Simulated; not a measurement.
Al2O3, in the lowest of the structures calculated here: R-3c, hexagonal axes (No. 167), hR10, corundum type; a = 4.809 Å, b = 4.809 Å, c = 13.124 Å, α = 90.00°, β = 90.00°, γ = 120.00°; Al 12c (0.000, 0.000, 0.148); O 18e (0.306, 0.306, 0.250). All values below come from PBE (plane waves to 420 eV, PAW, scalar-relativistic). Element references, the lowest calculated here: Al (Fm-3m), O (C2/m, ferromagnetic, forced by one molecule a cell; α-O2 is antiferromagnetic); gases are represented by their molecular solids.

Question: What is the computed formation energy of this R-3c form of Al2O3 from the elements (PBE)?

Answer: -2.97 eV/atom.

Static energies, no anion corrections, no zero-point energy. Values are rounded to 0.01 eV/atom. The compounds carry no spin polarisation.
